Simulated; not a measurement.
A relaxation computed with an electronic-structure code, from input to last step.

```yaml
crystal:
  lattice:
    - [-4.494, 4.494, 1.612]
    - [4.494, -4.494, 1.612]
    - [4.494, 4.494, -1.612]
  atoms:
    - { symbol: V, position: [0.62, 0.31, 0.93] }
    - { symbol: V, position: [0.69, 0.62, 0.31] }
    - { symbol: V, position: [0.38, 0.69, 0.07] }
    - { symbol: V, position: [0.31, 0.38, 0.69] }
    - { symbol: V, position: [0.0, 0.0, 0.0] }
    - { symbol: S, position: [0.72, 0.06, 0.78] }
    - { symbol: S, position: [0.94, 0.72, 0.66] }
    - { symbol: S, position: [0.28, 0.94, 0.22] }
    - { symbol: S, position: [0.06, 0.28, 0.34] }
basis:
  ecutwfc: 420
kpoints:
  mp_grid: { grid: [6, 6, 6] }
hamiltonian:
  xc: pbe
scf:
  occupations: { method: gaussian, width: 0.1 }
  lower_state_search: "off"
output:
  forces: true
  stress: true
  eigenvalues: true
relax:
  adjacent_minimum: "off"
  f_tol: 0.04
  max_steps: 70
  cell: { stress_tol: 0.4 }
```

```bash
dft run input.yaml --threads 4 --pin off --max-ram 10240MiB --backend cpu --events-out ev --progress --plain --runs-dir out
```

Level of theory: DFT PBE, scalar-relativistic, plane waves, PAW.

Of 5 frames 4 are shown, positions in Å and forces in eV/Å; the SCF threshold varies from step to step. Steps run on the plane waves of an earlier cell, with a Pulay correction in the pressure. The basis is chosen afresh for the last frame, the zero of the energies, and at times for earlier ones too; energy and pressure step there, also at an unchanged geometry.

```xyz
9
Lattice="-4.4940 4.4940 1.6120 4.4940 -4.4940 1.6120 4.4940 4.4940 -1.6120" Properties=species:S:1:pos:R:3:forces:R:3 pbc="T T T" step=1 free_energy_over_end_meV_per_atom=43.89 pressure_GPa=-4.20
V     2.7863    5.5726    0.0000   -0.9806    0.3213    0.0000
V     1.0786    1.7077    1.6120    0.3213    0.9806    0.0000
V     1.7077   -1.0786    1.6120    0.9806   -0.3213    0.0000
V     3.4154    2.7863    0.0000   -0.3213   -0.9806    0.0000
V     0.0000    0.0000    0.0000    0.0000    0.0000    0.0000
S     0.5393    6.4714    0.0000    0.3515    0.8970    0.0000
S     1.9774    3.9547    1.6120    0.8970   -0.3515    0.0000
S     3.9547   -1.9774    1.6120   -0.3515   -0.8970    0.0000
S     2.5166    0.5393    0.0000   -0.8970    0.3515    0.0000
9
Lattice="-4.5312 4.5312 1.6010 4.5312 -4.5312 1.6010 4.5312 4.5312 -1.6010" Properties=species:S:1:pos:R:3:forces:R:3 pbc="T T T" step=2 free_energy_over_end_meV_per_atom=7.65 pressure_GPa=-3.60
V     2.7443    5.5994    0.0000   -0.2726    0.2308    0.0000
V     1.0682    1.7870    1.6010    0.2308    0.2726    0.0000
V     1.7870   -1.0682    1.6010    0.2726   -0.2308    0.0000
V     3.4631    2.7443    0.0000   -0.2308   -0.2726    0.0000
V     0.0000    0.0000    0.0000    0.0000    0.0000    0.0000
S     0.5950    6.6159    0.0000    0.0636    0.0555    0.0000
S     2.0847    3.9362    1.6010    0.0555   -0.0636    0.0000
S     3.9362   -2.0847    1.6010   -0.0636   -0.0555    0.0000
S     2.4465    0.5950    0.0000   -0.0555    0.0636    0.0000
9
Lattice="-4.4552 4.4552 1.5740 4.4552 -4.4552 1.5740 4.4552 4.4552 -1.5740" Properties=species:S:1:pos:R:3:forces:R:3 pbc="T T T" step=3 free_energy_over_end_meV_per_atom=3.18 pressure_GPa=3.17
V     2.6664    5.5404    0.0000    0.1554   -0.1391    0.0000
V     1.0852    1.7888    1.5740   -0.1391   -0.1554    0.0000
V     1.7888   -1.0852    1.5740   -0.1554    0.1391    0.0000
V     3.3700    2.6664    0.0000    0.1391    0.1554    0.0000
V     0.0000    0.0000    0.0000    0.0000    0.0000    0.0000
S     0.5698    6.4882    0.0000   -0.1807   -0.0394    0.0000
S     2.0330    3.8854    1.5740   -0.0394    0.1807    0.0000
S     3.8854   -2.0330    1.5740    0.1807    0.0394    0.0000
S     2.4222    0.5698    0.0000    0.0394   -0.1807    0.0000
9
Lattice="-4.4885 4.4885 1.5853 4.4885 -4.4885 1.5853 4.4885 4.4885 -1.5853" Properties=species:S:1:pos:R:3:forces:R:3 pbc="T T T" step=5 free_energy_over_end_meV_per_atom=0.00 pressure_GPa=-0.20
V     2.6984    5.5731    0.0000   -0.0348    0.0054    0.0000
V     1.0845    1.7902    1.5853    0.0054    0.0348    0.0000
V     1.7902   -1.0845    1.5853    0.0348   -0.0054    0.0000
V     3.4040    2.6984    0.0000   -0.0054   -0.0348    0.0000
V     0.0000    0.0000    0.0000    0.0000    0.0000    0.0000
S     0.5724    6.5431    0.0000   -0.0078    0.0004    0.0000
S     2.0546    3.9161    1.5853    0.0004    0.0078    0.0000
S     3.9161   -2.0546    1.5853    0.0078   -0.0004    0.0000
S     2.4340    0.5724    0.0000   -0.0004   -0.0078    0.0000
```

Time: 15 s on 4 threads of Intel(R) Xeon(R) 6975P-C (Granite Rapids) (shared host), peak memory 0.69 GiB.

The k mesh is coarse. Spin polarisation was left out, and a magnetic state may lie lower.